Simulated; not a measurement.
Q: Bulk modulus by a P(V) fit from PBEsol minus that from r²SCAN (% of the latter), each on its own relaxed cell (plane waves, PAW; no spin–orbit coupling, no Hubbard U), over 36 phases of the class «halides»: what sign and size do you expect?

A: Mean 0 %, median -2 %, mean absolute 7 %; eight in ten lie between -8 and 7 %, and 42 % are above zero.

Some cases that may be named, with their rank among the 36 from the lowest: NaF, rock salt -11 % (rank 3); KMgF3, cubic perovskite -7 % (rank 5); LuF3, P-3c1 (Lu on 6f, F on 2a, F on 4d, F on 12g) -4 % (rank 13); Na3Cl, P4/mmm (Na on 1b, Na on 2h, Cl on 1a) -3 % (rank 16); BaCuTeF, P4/nmm (Ba on 2c, Cu on 2a, Te on 2c, F on 2b) 4 % (rank 31); Cs2AgBiBr6, Fm-3m (Bi on 4a, Ag on 4b, Cs on 8c, Br on 24e) 8 % (rank 33).

The phases are those computed here (of each formula those with measured values and the lowest at some level), not a balanced benchmark, and neither functional is the truth. Pairs that end in unlike spin orders or unlike minima (c/a over 6 % apart, 30 % for weakly bound crystals), magnets with 4f shells, solids of gases and phases set aside for tests are left out.

1 of the phases carry moments, in the orders computed and without U.

Standing as an ambient phase not checked: Na3Cl, P4/mmm (Na on 1b, Na on 2h, Cl on 1a); LuF3, P-3c1 (Lu on 6f, F on 2a, F on 4d, F on 12g); BaCuTeF, P4/nmm (Ba on 2c, Cu on 2a, Te on 2c, F on 2b). All cells were relaxed under the symmetry of their starts (and spin orders); stability against distortions was not tested throughout. Named crystals with no word on spin ran without spin polarisation. Scalar-relativistic: spin–orbit coupling is off unless named, which matters more the heavier the elements.

Potentials: the later of the program's two PAW sets.

The program is a plane-wave DFT code.
